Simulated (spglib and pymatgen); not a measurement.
```cif
data_MnPd
_chemical_formula_sum 'Mn1 Pd1'
_space_group_name_H-M_alt 'P4/mmm'
_space_group_IT_number 123
_space_group_name_Hall '-P 4 2'
_cell_length_a 3.00107
_cell_length_b 3.00107
_cell_length_c 3.34348
_cell_angle_alpha 90.000
_cell_angle_beta 90.000
_cell_angle_gamma 90.000
loop_
_atom_site_label
_atom_site_type_symbol
_atom_site_symmetry_multiplicity
_atom_site_Wyckoff_symbol
_atom_site_fract_x
_atom_site_fract_y
_atom_site_fract_z
_atom_site_occupancy
Mn1 Mn 1 a 0.00000 0.00000 0.00000 1
Pd1 Pd 1 d 0.50000 0.50000 0.50000 1
```

Question: Decompose the zone-centre vibrations into irreducible representations and say which are IR or Raman active.

Answer: Point group 4/mmm, 2 atoms in the primitive cell, 6 modes. Γ = 2A2u + 2Eu. Acoustic: A2u + Eu. IR active: A2u + Eu. Raman active: none. Silent: none. (Labels as in phonopy's character tables, standard setting.)

Coordinates from mp-238 of the Materials Project (computed, not measured). By spglib and pymatgen, symprec 0.01 Å.
